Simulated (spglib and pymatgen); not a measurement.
## CdNi$_{3}$N: a form to analyse

This cell was written in a non-standard basis with a shifted origin.

```yaml
crystal:
  lattice:
    - [-3.25362, 0.78216, 4.24388]
    - [-4.13951, -3.35952, 0.88680]
    - [3.76848, -0.42154, -0.47439]
  atoms:
    - { symbol: Cd, position: [0.97815, 0.31772, 0.90842] }
    - { symbol: N, position: [0.47815, 0.81772, 0.40842] }
    - { symbol: Ni, position: [0.97815, 0.81772, 0.90842] }
    - { symbol: Ni, position: [0.47815, 0.31772, 0.90842] }
    - { symbol: Ni, position: [0.47815, 0.81772, 0.90842] }
```

Problem. Determine the space group and list the independent atoms.

Solution. Cubic, point group m-3m, Pearson symbol cP5, anti-perovskite structure; the primitive cell holds 5 atoms. Sites, in one of the equivalent choices of origin:

Space group Pm-3m (No. 221); a = b = c = 3.822 Å, α = β = γ = 90.00°

```json
[
 {"atom": "Cd", "site": "1a", "symmetry": "m-3m", "x": "0.0000", "y": "0.0000", "z": "0.0000"},
 {"atom": "Ni", "site": "3c", "symmetry": "4/mm.m", "x": "0.0000", "y": "0.5000", "z": "0.5000"},
 {"atom": "N", "site": "1b", "symmetry": "m-3m", "x": "0.5000", "y": "0.5000", "z": "0.5000"}
]
```

Coordinates from mp-1017554 of the Materials Project (computed, not measured). (spglib and pymatgen; tolerance 0.01 Å.)
